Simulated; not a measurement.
A starting guess for CuTi₃C₂O₂:

```
CELL_PARAMETERS angstrom
      3.04000     0.00000     0.00000
     -1.52000     2.63272     0.00000
      0.00000     0.00000    18.03286
ATOMIC_POSITIONS crystal
  O  0.00000 0.00000 0.80545
  Ti 0.33333 0.66667 0.86216
  C  0.66667 0.33333 0.93108
  Ti 0.00000 0.00000 0.00000
  C  0.33333 0.66667 0.06892
  Ti 0.66667 0.33333 0.13784
  O  0.00000 0.00000 0.19455
  Cu 0.33333 0.66667 0.25000
  O  0.00000 0.00000 0.30545
  Ti 0.66667 0.33333 0.36216
  C  0.33333 0.66667 0.43108
  Ti 0.00000 0.00000 0.50000
  C  0.66667 0.33333 0.56892
  Ti 0.33333 0.66667 0.63784
  O  0.00000 0.00000 0.69455
  Cu 0.66667 0.33333 0.75000
```

What pressure and largest force component does PBE+D3(BJ) (plane waves, PAW) find here?

22.7 GPa and 4.67 eV/Å.

Cell and atoms are relaxed under the start's symmetry. What changes?

The volume grows by 10.1 % and the energy changes by -333 meV/atom; space group P6_3/mmc. Structure at the end of this first relaxation, on a 12×12×2 k-mesh:
```
CELL_PARAMETERS angstrom
      3.00571     0.00000     0.00000
     -1.50286     2.60303     0.00000
      0.00000     0.00000    20.30407
ATOMIC_POSITIONS crystal
  O  0.00000 0.00000 0.82305
  Ti 0.33333 0.66667 0.87975
  C  0.66667 0.33333 0.93754
  Ti 0.00000 0.00000 0.00000
  C  0.33333 0.66667 0.06246
  Ti 0.66667 0.33333 0.12025
  O  0.00000 0.00000 0.17695
  Cu 0.33333 0.66667 0.25000
  O  0.00000 0.00000 0.32305
  Ti 0.66667 0.33333 0.37975
  C  0.33333 0.66667 0.43754
  Ti 0.00000 0.00000 0.50000
  C  0.66667 0.33333 0.56246
  Ti 0.33333 0.66667 0.62025
  O  0.00000 0.00000 0.67695
  Cu 0.66667 0.33333 0.75000
```

The cell is a constructed one: a structure type filled with these elements; neither database checked (COD, Materials Project) lists it. Its standing as an ambient phase is unchecked. The PBE+D3(BJ) relaxation kept the symmetry of its start; whether a distortion lowers the energy is not shown. The run is not spin-polarised. No Hubbard U is applied.

Potentials: the later of the program's two PAW sets.
